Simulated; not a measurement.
HgSe (zinc blende, F-43m), a = b = c = 6.1832 Å, α = β = γ = 90.00°; the cell used has 2 atoms.

Relaxed with r²SCAN.

**Question.** Which orbitals make up the states near the Fermi level in r²SCAN (plane waves, PAW)?

**Answer.** Within 0.5 eV of the Fermi level: Se 4p 85 %, Hg 5d 12 %. Projections are on Löwdin-orthogonalised atomic valence shells; empty p or d shells of many metals are not among them.

**Question.** Tabulate the density of states.

**Answer.** States/eV per cell of 2 atoms, in 0.25 eV bins, energy from the Fermi level.

| E (eV) | total | Hg 5d | Se 4p | Hg 6s |
|---|---|---|---|---|
| -7.85 | 0.00 | 0.00 | 0.00 | 0.00 |
| -7.60 | 0.00 | 0.00 | 0.00 | 0.00 |
| -7.35 | 0.00 | 0.00 | 0.00 | 0.00 |
| -7.10 | 7.39 | 6.42 | 0.87 | 0.08 |
| -6.85 | 11.35 | 10.02 | 1.16 | 0.14 |
| -6.60 | 7.45 | 7.07 | 0.26 | 0.10 |
| -6.35 | 10.53 | 10.26 | 0.12 | 0.10 |
| -6.10 | 3.13 | 2.75 | 0.10 | 0.12 |
| -5.85 | 0.14 | 0.13 | 0.00 | 0.00 |
| -5.60 | 0.00 | 0.00 | 0.00 | 0.00 |
| -5.35 | 0.03 | 0.00 | 0.02 | 0.01 |
| -5.10 | 2.12 | 0.22 | 1.04 | 0.79 |
| -4.85 | 1.67 | 0.26 | 0.75 | 0.58 |
| -4.60 | 0.97 | 0.18 | 0.42 | 0.30 |
| -4.35 | 0.71 | 0.14 | 0.30 | 0.21 |
| -4.10 | 0.54 | 0.11 | 0.23 | 0.16 |
| -3.85 | 0.43 | 0.08 | 0.18 | 0.12 |
| -3.60 | 0.35 | 0.07 | 0.14 | 0.10 |
| -3.35 | 0.28 | 0.05 | 0.12 | 0.08 |
| -3.10 | 0.23 | 0.04 | 0.09 | 0.07 |
| -2.85 | 0.24 | 0.03 | 0.12 | 0.06 |
| -2.60 | 1.74 | 0.15 | 1.43 | 0.06 |
| -2.35 | 1.59 | 0.14 | 1.30 | 0.06 |
| -2.10 | 2.09 | 0.18 | 1.75 | 0.05 |
| -1.85 | 2.07 | 0.19 | 1.73 | 0.04 |
| -1.60 | 2.01 | 0.19 | 1.69 | 0.04 |
| -1.35 | 1.98 | 0.19 | 1.67 | 0.03 |
| -1.10 | 1.96 | 0.20 | 1.66 | 0.02 |
| -0.85 | 1.43 | 0.15 | 1.21 | 0.01 |
| -0.60 | 0.86 | 0.10 | 0.74 | 0.00 |
| -0.35 | 0.53 | 0.06 | 0.46 | 0.00 |
| -0.10 | 0.17 | 0.02 | 0.14 | 0.00 |
| 0.15 | 0.00 | 0.00 | 0.00 | 0.00 |
| 0.40 | 0.02 | 0.00 | 0.01 | 0.01 |
| 0.65 | 0.04 | 0.00 | 0.02 | 0.01 |
| 0.90 | 0.07 | 0.00 | 0.04 | 0.03 |
| 1.15 | 0.13 | 0.00 | 0.06 | 0.05 |
| 1.40 | 0.31 | 0.00 | 0.12 | 0.15 |
| 1.65 | 0.53 | 0.01 | 0.20 | 0.25 |
| 1.90 | 0.60 | 0.01 | 0.23 | 0.28 |
| 2.15 | 0.68 | 0.01 | 0.26 | 0.32 |
| 2.40 | 0.78 | 0.01 | 0.31 | 0.37 |
| 2.65 | 0.92 | 0.01 | 0.37 | 0.43 |
| 2.90 | 1.33 | 0.01 | 0.54 | 0.61 |
| 3.15 | 1.66 | 0.01 | 0.67 | 0.74 |
| 3.40 | 0.75 | 0.00 | 0.30 | 0.32 |
| 3.65 | 0.44 | 0.00 | 0.10 | 0.10 |
| 3.90 | 0.33 | 0.00 | 0.01 | 0.01 |
| 4.15 | 0.42 | 0.00 | 0.02 | 0.01 |
| 4.40 | 0.51 | 0.00 | 0.02 | 0.01 |
| 4.65 | 0.61 | 0.00 | 0.03 | 0.01 |
| 4.90 | 0.76 | 0.00 | 0.04 | 0.02 |

The cell was relaxed with r²SCAN under the symmetry of its start; of distortions, only those at the zone centre were tested. Spin–orbit coupling is left out wherever it is not named.

Potentials: the later of the program's two PAW sets.
